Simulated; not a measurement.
Na₂S:
```
CELL_PARAMETERS angstrom
      0.00000     3.25062     3.25062
      3.25062     0.00000     3.25062
      3.25062     3.25062     0.00000
ATOMIC_POSITIONS crystal
  Na 0.25000 0.25000 0.25000
  Na 0.75000 0.75000 0.75000
  S  0.00000 0.00000 0.00000
```

Relaxed with PBEsol. Special points in fractions of this cell's reciprocal vectors: Γ (0.000, 0.000, 0.000); X (0.500, 0.000, 0.500); U (0.625, 0.250, 0.625); K (0.375, 0.375, 0.750); L (0.500, 0.500, 0.500); W (0.500, 0.250, 0.750).

Task: List the band energies nearest the valence-band maximum at these points for PBEsol (plane waves, PAW).

Result: In eV from the valence-band maximum; about four levels below and three above (degenerate sets whole), none deeper than 8.9 eV; points with the same levels are listed once.

| k | below | above |
|---|---|---|
| Γ | 0.00 0.00 0.00 | 2.43 7.70 7.70 7.70 |
| X | -1.52 -0.47 -0.47 | 3.70 5.99 8.55 |
| U | -1.27 -0.97 -0.36 | 4.42 6.43 7.92 |
| L | -1.70 -0.14 -0.14 | 4.78 6.39 7.08 7.08 |
| W | -1.05 -1.05 -0.61 | 4.69 7.25 7.25 7.25 |

Space group Fm-3m (anti-fluorite). The cell was relaxed with PBEsol under the symmetry of its start.

Potentials: the later of the program's two PAW sets.
